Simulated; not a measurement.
Relaxed FeS2 (marcasite type, space group Pnnm):

```
FeS2
1.0
    4.43883     0.00000     0.00000
    0.00000     5.40942     0.00000
    0.00000     0.00000     3.38966
Fe S
2 4
Cartesian
  0.00000   0.00000   0.00000
  2.21941   2.70471   1.69483
  0.91564   2.02945   0.00000
  3.13506   0.67526   1.69483
  1.30377   4.73416   1.69483
  3.52319   3.37997   0.00000
```

These are PBE (plane waves to 420 eV, PAW, scalar-relativistic) values and carry that method's errors. k mesh 6×5×8 (Γ-centred), Fermi-Dirac smearing 0.05 eV. As the smearing reaches across the gap at some points, energies and forces of such displacements shift with the k mesh and the smearing. FeS2 is run without spin polarisation. FeS2 was relaxed with its symmetry unable to fall. Relaxed FeS2 has the space group of a phase filed in the COD or a table of measured cells, and wasn't matched to it further.

One atom of the cell was then moved (with its periodic images), all else fixed, and the forces (eV/Å) came out as:

```csv
atom,Fx,Fy,Fz
Fe1,0.273,0.109,0.000
Fe2,0.695,0.063,0.000
S3,-1.739,-0.351,0.000
S4,0.389,-0.071,0.000
S5,-0.131,0.022,0.000
S6,0.513,0.228,0.000
```

Which atom was moved, and by which vector (Å)?

S3, by (0.13, 0.00, 0.00), 0.13 Å in all.

(A displaced cell: forces are minus the slopes of the energy, force constants its curvatures, and phonons follow from these.)
